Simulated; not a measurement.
Here is the system:

CeO2:
```cif
data_CeO2
_chemical_formula_sum 'Ce1 O2'
_space_group_name_H-M_alt 'P 1'
_space_group_IT_number 1
_cell_length_a 3.78914
_cell_length_b 3.78914
_cell_length_c 3.78914
_cell_angle_alpha 60.000
_cell_angle_beta 60.000
_cell_angle_gamma 60.000
loop_
_space_group_symop_operation_xyz
  'x, y, z'
loop_
_atom_site_label
_atom_site_type_symbol
_atom_site_fract_x
_atom_site_fract_y
_atom_site_fract_z
_atom_site_occupancy
Ce1 Ce 0.00000 0.00000 0.00000 1
O1 O 0.25000 0.25000 0.25000 1
O2 O 0.75000 0.75000 0.75000 1
```

This is the LDA-relaxed structure.

**Question.** All from DFT-LDA with PAW potentials, unless another level is named. Predict the static dielectric constant ε0 (ions relaxed, cell fixed).

**Answer.** 26.7.

**Question.** What about the electronic dielectric constant ε∞ (DFPT)?

**Answer.** 7.72.

**Question.** Next, the Born charges (a third of the trace)?

**Answer.** Ce +5.77, O -2.88 e.

Space group Fm-3m (fluorite). The cell was relaxed with LDA under the symmetry of its start; phonons on a q-mesh show no instability. The run is not spin-polarised. The 4f shell is in the valence. No Hubbard U is applied. Spin–orbit coupling is left out wherever it is not named.

Potentials: the later of the program's two PAW sets.
